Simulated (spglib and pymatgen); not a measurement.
Data:

```yaml
crystal:
  lattice:
    - [2.33774, -6.54408, 0.00000]
    - [2.33774, 6.54408, 0.00000]
    - [0.00000, 0.00000, 5.24366]
  atoms:
    - { symbol: Tl, position: [0.39154, 0.60846, 0.75000] }
    - { symbol: Tl, position: [0.60846, 0.39154, 0.25000] }
    - { symbol: I, position: [0.13601, 0.86399, 0.75000] }
    - { symbol: I, position: [0.86399, 0.13601, 0.25000] }
```

**Question.** What is the symmetry of this crystal? Give space group, standard cell and sites.

**Answer.** Orthorhombic, point group mmm, Pearson symbol oS8; the primitive cell holds 4 atoms. Sites, in one of the equivalent choices of origin:

Space group Cmcm (No. 63); a = 4.6755 Å, b = 13.0882 Å, c = 5.2437 Å, α = β = γ = 90.00°

```json
[
 {"atom": "Tl", "site": "4c", "symmetry": "m2m", "x": "0.0000", "y": "0.3915", "z": "0.2500"},
 {"atom": "I", "site": "4c", "symmetry": "m2m", "x": "0.0000", "y": "0.1360", "z": "0.2500"}
]
```

The structure is the DFT-relaxed one (GGA, GGA+U or r2SCAN) of Materials Project entry mp-22858. (spglib and pymatgen; tolerance 0.01 Å.)
